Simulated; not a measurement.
LaCl, DFT, PBEsol, all-electron PAW with datasets made for the crystal, scalar-relativistic, run on 1 thread of Arm Neoverse V2 on a shared host.

The cell is COD entry 4344186, as deposited and not checked against the literature; nothing was relaxed. The listed cell was then made from it by scaling, straining or moving an atom.

Command: `dft run input.yaml --threads 1 --pin off --max-ram 4096MiB --backend cpu --events-out ev --progress --plain --runs-dir out`

```yaml
crystal:
  lattice:
    - [2.0513009047, 1.1843191295, 9.1066833]
    - [-2.0513009047, 1.1843191295, 9.1066833]
    - [0.0, -2.368638259, 9.1066833]
  atoms:
    - { symbol: La, position: [0.22101, 0.22101, 0.22101] }
    - { symbol: La, position: [0.77899, 0.77899, 0.77899] }
    - { symbol: Cl, position: [0.3843, 0.3843, 0.3843] }
    - { symbol: Cl, position: [0.6157, 0.6157, 0.6157] }
kpoints:
  mp_grid: { grid: [8, 8, 8] }
scf:
  occupations: { method: fermi_dirac, width: 0.03 }
hamiltonian:
  xc: pbesol
  pseudopotentials: { kind: all_electron, datasets: crystal }
output:
  forces: true
  stress: true
  eigenvalues: true
  efg: { contact_densities: true }
```

**Question.** How large is the problem that the program sets up?

**Answer.** 65 irreducible k-points, 1109 plane waves at Γ, 43 bands.

**Question.** Estimate the wall time and the peak memory.

**Answer.** 50 s of wall time for 12 SCF iterations, with a peak of 0.94 GiB. Times on shared machines scatter by tens of per cent.

**Question.** And the same cell and mesh by PAW (frozen-core files), asked for forces, stress, eigenvalues, efg, on the same hardware?

**Answer.** 15 s, peak memory 0.52 GiB.
